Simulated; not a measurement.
A run. Input:

Input:
```yaml
crystal:
  lattice:
    - [3.4191275503, 0.0, 0.0]
    - [-1.7095637752, 2.9610513174, 0.0]
    - [0.0, 0.0, 10.936357746]
  atoms:
    - { symbol: Hg, position: [0.0, 0.0, 0.0] }
    - { symbol: Hg, position: [0.0, 0.0, 0.5] }
    - { symbol: Hg, position: [0.3333333333, 0.6666666667, 0.25] }
    - { symbol: Hg, position: [0.6666666667, 0.3333333333, 0.75] }
kpoints:
  mp_grid: { grid: [14, 14, 4] }
hamiltonian:
  xc: r2scan
  pseudopotentials: { kind: paw }
scf:
  occupations: { method: gaussian, width: 0.1 }
relax:
  f_tol: 0.01
  max_steps: 60
  cell: { stress_tol: 0.008 }
output: { eigenvalues: true }
```

Output (shortened):

```
Pseudopotential: Hg, paw, valence charge 20
Functional definition: r2SCAN
Crystal: 4 atoms, lattice volume = 110.722 Å³
Basis set: ecut = 500 eV, 2799 PW (Γ), exchange–correlation on 100×100×320 points (64 copies of the dense FFT grid, shifted against one another)
Bands: 48, of which v1, the nominal top of the filled ones, is band 40 counted from 1 (39 counted from 0)
Symmetry: 24 space group operations
Space group: P63/mmc (ITA 194), of the structure as read, at distance tolerance 4.8e-5 Å
k-points: 72 of 784
SCF 1 converged in 6 iterations: F = -55311.280908 eV  dr2 = 4.96e-8
relax step   1: F+E_penalty+E_count = -55311.28090791 eV  Δ(F+E_penalty+E_count) = +0.000e0 eV  max|allowed force component| = 9.946e-17 eV/Å  Δτ_max = 0.0000 Å  P = +0.073 GPa  Ω = 110.722 Å³  (6 SCF iters, dr2 threshold 1.00e-7 eV, accepted)
Crystal: 4 atoms, lattice volume = 110.931 Å³
Basis set: ecut = 500 eV, 2823 PW (Γ), exchange–correlation on 100×100×320 points (64 copies of the dense FFT grid, shifted against one another)
SCF 2 converged in 5 iterations: F = -55311.281029 eV  dr2 = 1.04e-9
relax step   2: F+E_penalty+E_count = -55311.28102916 eV  Δ(F+E_penalty+E_count) = -1.213e-4 eV  max|allowed force component| = 1.804e-16 eV/Å  Δτ_max = 0.0000 Å  P = +0.041 GPa  Ω = 110.931 Å³  energy of the carried Pulay correction = -7.164e-5 eV  (5 SCF …
Crystal: 4 atoms, lattice volume = 111.308 Å³
SCF 3 converged in 7 iterations: F = -55311.281216 eV  dr2 = 2.05e-9
relax step   3: F+E_penalty+E_count = -55311.28121560 eV  Δ(F+E_penalty+E_count) = -1.864e-4 eV  max|allowed force component| = 2.776e-16 eV/Å  Δτ_max = 0.0000 Å  P = -0.011 GPa  Ω = 111.308 Å³  energy of the carried Pulay correction = -2.025e-4 eV  (7 SCF …
Crystal: 4 atoms, lattice volume = 111.280 Å³
SCF 4 converged in 6 iterations: F = -55311.281242 eV  dr2 = 6.17e-10
relax step   4: F+E_penalty+E_count = -55311.28124207 eV  Δ(F+E_penalty+E_count) = -2.647e-5 eV  max|allowed force component| = 1.781e-16 eV/Å  Δτ_max = 0.0000 Å  P = -0.006 GPa  Ω = 111.280 Å³  energy of the carried Pulay correction = -1.936e-4 eV  (6 SCF …
Crystal: 4 atoms, lattice volume = 111.238 Å³
SCF 5 converged in 5 iterations: F = -55311.281257 eV  dr2 = 4.46e-11
relax step   5: F+E_penalty+E_count = -55311.28125698 eV  Δ(F+E_penalty+E_count) = -1.491e-5 eV  max|allowed force component| = 2.359e-16 eV/Å  Δτ_max = 0.0000 Å  P = +0.000 GPa  Ω = 111.238 Å³  energy of the carried Pulay correction = -1.797e-4 eV  (5 SCF …
Crystal: 4 atoms, lattice volume = 111.238 Å³
Basis set: ecut = 500 eV, 2823 PW (Γ), exchange–correlation on 108×108×320 points (64 copies of the dense FFT grid, shifted against one another)
SCF 6 converged in 7 iterations: F = -55311.281451 eV  dr2 = 5.90e-15
relax step   6: F+E_penalty+E_count = -55311.28145062 eV  Δ(F+E_penalty+E_count) = -1.936e-4 eV  max|allowed force component| = 1.619e-16 eV/Å  Δτ_max = 0.0000 Å  P = +0.002 GPa  Ω = 111.238 Å³  stress off target by 4.13e-3 GPa  SCF on the basis re-selected …
SCF converged after 7 iterations
Free energy (F): -55311.281451 eV
Harris-Foulkes:  -55311.281451 eV  (|F-HF|=7.28e-12)
Internal energy: -55311.279087 eV  (E = F + TS)
E sigma→0 (E₀):  -55311.280269 eV
Entropy (-TS):   -0.002363 eV (-0.591 meV/atom)
Fermi energy:    11.340800 eV
--- Per-component energies (eV) ---
  E_band       = -1841.678336
  E_kinetic    = 2421.685052
  E_local      = -11023.689654  (includes V_loc(G=0)·N_el)
  E_nonlocal   = 296.813188
  E_hartree    = 4698.695156
  E_xc         = -833.212019
  E_vxc        = -1160.688872  (∫ρ·V_xc dr)
  E_paw        = -39890.851730  (= ΣΔE_a)
  E_vpaw       = -1854.465112  (= ΣTr[D̂ρ^β])
  E_aug_tail   = 0.001523  (compensation charges beyond the density's cutoff)
  E_vtau       = 81.275227  (kinetic-family band-sum trace: ∫τ·v_τ [+ j·A + Jᵃ·Aᵃ] dr)
  E_ewald      = -10980.124892
  E_core_change = -0.595711  (= ΣΔE_core)
  E_smearing   = -0.002363  (= −TS)
  E_closure    = 0.000000  (closes the sum)
  Σ components = -55311.281451   (vs F -55311.281451, Δ=0.00e0)
--- Forces (eV/Å), atoms counted from 1 ---
  atom   1  Hg     0.00000000     0.00000000     0.00000000
  atom   2  Hg     0.00000000     0.00000000     0.00000000
  atom   3  Hg     0.00000000     0.00000000     0.00000000
  atom   4  Hg     0.00000000     0.00000000     0.00000000
  max |Σ_I F_I| component: 1.85e-17 eV/Å
--- Stress (GPa, compression-positive) ---
        0.004128       0.000000       0.000000
        0.000000       0.004128       0.000000
        0.000000       0.000000      -0.002081
  P = ⅓ Tr σ = 0.0021 GPa (0.021 kbar)
--- Band table (eV; the first three rows and the last of 72) ---
  k-point 0: bands = ["-105.0987", "-105.0987", "-105.0880", "-105.0880", "-52.9372", "-52.9307", "-52.9235", "-52.9235", "-52.9232", "-52.9232", "-52.9218", "-52.9152", "-52.9126", "-52.9126", "-52.9123", "-52.9123", "3.7471", "4.2043", "4.4188", "4.4268", …
  k-point 1: bands = ["-105.0987", "-105.0987", "-105.0880", "-105.0880", "-52.9365", "-52.9321", "-52.9234", "-52.9234", "-52.9232", "-52.9232", "-52.9204", "-52.9159", "-52.9126", "-52.9126", "-52.9124", "-52.9124", "3.8442", "4.2231", "4.3513", "4.3963", …
  k-point 2: bands = ["-105.0987", "-105.0987", "-105.0880", "-105.0880", "-52.9346", "-52.9346", "-52.9233", "-52.9233", "-52.9233", "-52.9233", "-52.9178", "-52.9178", "-52.9125", "-52.9125", "-52.9125", "-52.9125", "4.1146", "4.1146", "4.2761", "4.2761", …
  k-point 71: bands = ["-105.0984", "-105.0984", "-105.0877", "-105.0877", "-52.9331", "-52.9331", "-52.9318", "-52.9318", "-52.9303", "-52.9303", "-52.9208", "-52.9208", "-52.9193", "-52.9193", "-52.9185", "-52.9185", "4.3910", "4.3910", "4.5507", "4.5507", …
--- Relaxed structure (5 steps of the walk, 5 accepted, 1 SCFs on fresh bases) ---
  F+E_penalty+E_count = -55311.28145062 eV   max|allowed force component| = 1.619e-16 eV/Å   (the final SCF, on the basis selected at the relaxed cell)
  cell:  # Å, volume = 111.2385 Å³
    - [3.4385746749457855, 2.9031739375908967e-11, 0.0]
    - [-1.7192873374980349, 2.9778930212983528, 0.0]
    - [0.0, 1.982402274651556e-19, 10.863440999794214]
  atoms:
    - { symbol: Hg, position: [0.0, 0.0, 0.0] }
    - { symbol: Hg, position: [0.0, 0.0, 0.49999999999999994] }
    - { symbol: Hg, position: [0.33333333333333326, 0.6666666666666667, 0.24999999999999997] }
    - { symbol: Hg, position: [0.6666666666666667, 0.3333333333333333, 0.75] }
```

Cost: around 2.9 core-minutes (rough) on shared cores.

Space group P6_3/mmc (dhcp (α-La type)). The workflow started from a Materials Project entry (that database holds measured and hypothetical structures alike); the Crystallography Open Database copy checked does not list it. It is not the usual solid phase (space group No. 166). Symmetry was held in the r²SCAN relaxation; whether a distortion lowers the energy is not shown. The substance is a gas or liquid at ambient conditions. Spin–orbit coupling is left out wherever it is not named.

Potentials: the later of the program's two PAW sets.

The program is a plane-wave DFT code.
